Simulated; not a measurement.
A starting guess for Ti2O:

```
CELL_PARAMETERS angstrom
      2.91308     0.00000     0.00000
     -1.45654     2.52280     0.00000
      0.00000     0.00000    10.11590
ATOMIC_POSITIONS crystal
  Ti 0.66667 0.33333 0.89981
  Ti 0.33333 0.66667 0.10019
  Ti 0.33333 0.66667 0.39981
  Ti 0.66667 0.33333 0.60019
  O  0.00000 0.00000 0.75000
  O  0.00000 0.00000 0.25000
```

Spin-polarised; directions of the starting spins, atom by atom: ↑ ↑ ↑ ↑ 0 0.

Q: What pressure and largest force component does the unnamed program at the r²SCAN level (PAW) find here?

A: -2.5 GPa and 2.69 eV/Å.

Q: Cell and atoms are relaxed under the start's symmetry. What changes?

A: The volume shrinks by 1.6 % and the energy changes by -98 meV/atom; space group P6_3/mmc. Structure at the end of this first relaxation, on a coarse k-mesh:
```
CELL_PARAMETERS angstrom
      2.90517     0.00000     0.00000
     -1.45258     2.51595     0.00000
      0.00000     0.00000    10.00816
ATOMIC_POSITIONS crystal
  Ti 0.66667 0.33333 0.88909
  Ti 0.33333 0.66667 0.11091
  Ti 0.33333 0.66667 0.38909
  Ti 0.66667 0.33333 0.61091
  O  0.00000 0.00000 0.75000
  O  0.00000 0.00000 0.25000
```

The start of the workflow was typed in or built on a structure type; neither database checked (COD, Materials Project) lists it. COD files the formula under space group No. 164. Its standing as an ambient phase is unchecked. The r²SCAN relaxation kept the symmetry of its start; its stability against distortions is not shown here. The workflow began spin-polarised and lost its moments.

Potentials: the earlier of the program's two PAW sets. The files were generated under PBE; for other functionals the program regenerates the frozen cores, and for LDA and PBEsol the local potential too.
